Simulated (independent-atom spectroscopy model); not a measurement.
## AgBiSCl₂: photoelectron survey

Material: AgBiSCl₂, density 5.804 g/cm³ (from a cell in the Crystallography Open Database). Simulated without chemical shifts from Dirac-Slater cross sections, dipole angular factors and TPP-2M paths; analyser transmission is flat. The TPP-2M gap parameter is set to 0, which shortens the paths if the solid is an insulator. Listed are full shells bound by more than 14 eV, with kinetic energy above 150 eV and area above 1 % of the strongest (a doublet is listed only if both partners pass the cuts on binding and kinetic energy, and then whole if its stronger partner passes 1 %); Auger lines and the 2s levels of N, O and F are left out, and shallow levels are bands in real solids.

Input settings:

```yaml
task: "xps"
elements: ["Ag", "Bi", "S", "Cl"]
counts: [1, 1, 1, 2]
density: 5.804   # g/cm^3
photon_energy: 1253.6   # eV
source_analyser_angle: 90   # deg
valence_electrons: 36
tpp_gap_parameter: 0.0   # eV
```

Conditions: photon energy 1253.6 eV, 90° between source and analyser.

| binding energy (eV) | assignment | relative intensity |
| --- | --- | --- |
| 18.0 | Cl 3s | 3.1 |
| 23.8 | Bi 5d5/2 | 12.1 |
| 26.9 | Bi 5d3/2 | 8.2 |
| 58.3 | Ag 4p3/2 | 10.3 |
| 63.7 | Ag 4p1/2 | 5.2 |
| 92.6 | Bi 5p3/2 | 9.3 |
| 97.0 | Ag 4s | 4.9 |
| 119.0 | Bi 5p1/2 | 3.4 |
| 157.0 | Bi 4f7/2 | 100.0 |
| 159.3 | Bi 5s | 3.8 |
| 162.3 | Bi 4f5/2 | 77.8 |
| 162.5 | S 2p3/2 | 8.7 |
| 163.6 | S 2p1/2 | 4.4 |
| 200.0 | Cl 2p3/2 | 23.1 |
| 202.0 | Cl 2p1/2 | 11.8 |
| 230.9 | S 2s | 10.6 |
| 270.0 | Cl 2s | 24.1 |
| 368.3 | Ag 3d5/2 | 67.9 |
| 374.0 | Ag 3d3/2 | 46.6 |
| 440.1 | Bi 4d5/2 | 62.8 |
| 464.0 | Bi 4d3/2 | 39.4 |
| 573.0 | Ag 3p3/2 | 38.4 |
| 603.8 | Ag 3p1/2 | 18.1 |
| 678.8 | Bi 4p3/2 | 23.3 |
| 719.0 | Ag 3s | 12.4 |
| 805.2 | Bi 4p1/2 | 5.6 |
| 939.0 | Bi 4s | 5.2 |
